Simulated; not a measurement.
The relaxed structure here is a generated cell of ZnCu2SnSe4: the first start was made by a random draw of sites in a space group, and the end was not matched to a known phase here, so it may be hypothetical. Known forms of ZnCu2SnSe4 include space group No. 82.

A relaxed structure of ZnCu₂SnSe₄. Computed with PBE (plane waves to 420 eV, PAW, scalar-relativistic).

```xyz
8
Lattice="4.9805 0.0000 0.0000 -2.4902 4.3132 0.0000 0.0000 0.0000 7.9863" Properties=species:S:1:pos:R:3 pbc="T T T"
Cu     0.0000     2.8755     3.9931
Cu     2.4902     1.4377     3.9931
Se     0.0000     2.8755     1.6752
Se     0.0000     2.8755     6.3111
Se     2.4902     1.4377     6.3111
Se     2.4902     1.4377     1.6752
Sn     0.0000     0.0000     3.9931
Zn     0.0000     0.0000     0.0000
```

Problem. Find the space group and the Wyckoff positions (tolerance 0.01 Å).

Solution. Space group P6/mmm (No. 191); a = 4.980 Å, b = 4.980 Å, c = 7.986 Å, α = 90.00°, β = 90.00°, γ = 120.00°

| atom | site | symmetry | x | y | z |
|---|---|---|---|---|---|
| Cu | 2d | -6m2 | 0.3333 | 0.6667 | 0.5000 |
| Se | 4h | 3m. | 0.3333 | 0.6667 | 0.2098 |
| Sn | 1b | 6/mmm | 0.0000 | 0.0000 | 0.5000 |
| Zn | 1a | 6/mmm | 0.0000 | 0.0000 | 0.0000 |

Problem. Give the shortest distances between elements (the closest pairs, up to four, under 3.6 Å).

Solution. Cu–Se 2.32 Å; Cu–Cu 2.88 Å; Se–Se 2.88 Å; Cu–Sn 2.88 Å.

```yaml
volume_per_atom: 21.44 Å³
density: 6.07 g/cm³
band_gap: no gap (metallic)
Density of states at the Fermi level: about 0.44 states/eV/atom (0.05 eV Fermi–Dirac broadening, 11×11×6 k-mesh)
```

No spin polarisation in the result.

The run could not lose the symmetry of its start, so the end can be a saddle point.
